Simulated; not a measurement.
hypothetical TaGe2 (fluorite)

```xyz
3
Lattice="0.0000 3.1369 3.1369 3.1369 0.0000 3.1369 3.1369 3.1369 0.0000" Properties=species:S:1:pos:R:3 pbc="T T T"
Ta     0.0000     0.0000     0.0000
Ge     1.5685     1.5685     1.5685
Ge     4.7054     4.7054     4.7054
```

Scan: atom 1 (Ta, nearest neighbour Ge at 2.717 Å; its periodic images, 4.4 Å or more away, move with it) is displaced along Cartesian z, direction (0.000, 0.000, 1.000) in Cartesian axes, by s. The other atoms stay.

Method: PBE (plane waves to 420 eV, PAW, scalar-relativistic). k mesh 10×10×10 (Γ-centred), Fermi-Dirac smearing 0.05 eV. E stands for the smeared free energy. With partly filled bands, energies and forces of such displacements shift with the k mesh and the smearing. On this mesh the relaxed cell isn't quite at rest: it carries a pressure of -0.1 GPa (compression positive) at the zero of the scan. Spin-orbit coupling is left out, though Ta is heavy. TaGe2 is run without spin polarisation. TaGe2 was placed on the fluorite prototype; in this space group it isn't among the measured cells at hand, so it is a hypothetical phase, unless it forms under other conditions. TaGe2 was relaxed with its symmetry unable to fall. The zero of ΔE is the undisplaced structure. The last digit holds for this mesh only.

```tsv
s (Å)	ΔE (meV/cell)
-0.810	1710.1
-0.648	1043.5
-0.486	567.2
-0.324	256.2
-0.162	66.3
0.000	0.0
0.162	66.3
0.324	256.2
0.486	567.2
0.648	1043.5
0.810	1710.1
```

### Question
What force constant k = d²E/ds² at s = 0 does the table give?

### Answer
5.1 eV/Å². It is the second difference of the nearest points, corrected with the next pair.

### Question
With k = 5.05 eV/Å² from the forces, is the well harmonic out to s = 0.810 Å?

### Answer
½ks² = 1658 meV/cell against the computed 1710 meV/cell, so the energy there is close to the harmonic one. The well isn't truly harmonic, though: the computed curve runs below ½ks² at middle displacements, then steepens and crosses above it by the end of the scan.

(For displaced atoms, the force is minus the slope of the energy, and its curvature is a force constant, which sets phonon frequencies.)
